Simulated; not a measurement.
## RaSe, relaxed from a wurtzite start to space group P6_3/mmc (read at 0.02 Å)

Level of theory: DFT, PBE, scalar-relativistic, no spin polarisation; plane waves to 600 eV with PAW datasets, 6×6×4 k-mesh, Gaussian smearing of 0.05 eV; PAW files: the program's generated set soft_2.

```
Ra Se
1.0
     5.75786    0.00000    0.00000
    -2.87893    4.98645    0.00000
     0.00000    0.00000    6.80664
Ra Se
2 2
Direct
  0.66667 0.33333 0.06223
  0.33333 0.66667 0.56223
  0.66667 0.33333 0.56297
  0.33333 0.66667 0.06297
```

This is a trial structure: the heavier alkaline earths' oxides and chalcogenides take the rock-salt structure.

The run above is the reference. The same cell was run again with other input settings; several of them aren't fit for production, so the rows show the settings' effect and aren't properties of the material.

| keys changed | outcome | ΔE (meV/atom) | P (GPa) | gap on the mesh (eV) | cell moment (μB) | largest force component (eV/Å) | SCF iterations | rough core-seconds | new warnings |
| --- | --- | --- | --- | --- | --- | --- | --- | --- | --- |
| none (reference) | converged | 0.0 | 0.0 | 2.06 | – | 0.009 | – | – | – |
| scf.occupations.method: "gaussian" → "methfessel_paxton"; scf.occupations.width: 0.05 → 0.15; scf.algorithm: "direct_min"; kpoints.mp_grid.grid: [6, 6, 4] → [4, 4, 3] | converged | 2.0 | 0.0 | 2.06 | – | 0.009 | 10 | 60 | – |
| scf.occupations.width: 0.05 → null; scf.occupations.method: "gaussian" → "tetrahedron_uncorrected"; basis.ecutwfc: 600 → "33.1 Ry"; hamiltonian.dispersion: "d3bjatm" | converged | – | -0.7 | 2.06 | – | 0.009 | 9 | 20 | band table not solved further; cutoff below recommended |
| basis.xc_grid: 2; scf.lower_state_search: "off" | converged | 0.0 | 0.0 | 2.06 | – | 0.009 | 9 | 28 | – |

ΔE is the energy with the smearing extrapolated to zero. It is left out where the change alters the Hamiltonian or the spin treatment. The varied runs start from atomic densities (corrected by the program's trained start where that serves), with the default search for lower states unless a row changes it.

(1) What happens with these changes: scf.mixing.preconditioner: "resta"; scf.occupations.method: "gaussian" → "fermi_dirac"; scf.occupations.width: 0.05 → 0.2?

(2) What happens with these changes: hamiltonian.xc: "pbe" → "rpbe"; scf.convergence.dr2_threshold: 0.0001; scf.n_extra_bands: 1?

Answers:

(1) outcome converged, ΔE (meV/atom) 0.3, P (GPa) 0.0, gap on the mesh (eV) 2.06, largest force component (eV/Å) 0.009, SCF iterations 9, rough core-seconds 28.

(2) outcome converged, P (GPa) 1.0, gap on the mesh (eV) 2.31, largest force component (eV/Å) 0.009, SCF iterations 9, rough core-seconds 27, new warnings force scf threshold loose; stress scf threshold loose.

The pair part of a dispersion correction pulls inward (a three-body part mostly pushes out), and in metals and ionic crystals with large ions it often overbinds.

1 further run (cut off, refused for memory, with changed atoms or starts, or in doubt) is left out.

Of the reference: Semilocal functionals underestimate band gaps, commonly by a third or more. No spin–orbit coupling, a notable omission for heavy elements.

Hardware for the timed runs behind this: 2 threads of Arm Neoverse V2. The hosts were shared with other jobs. The program was a development build.
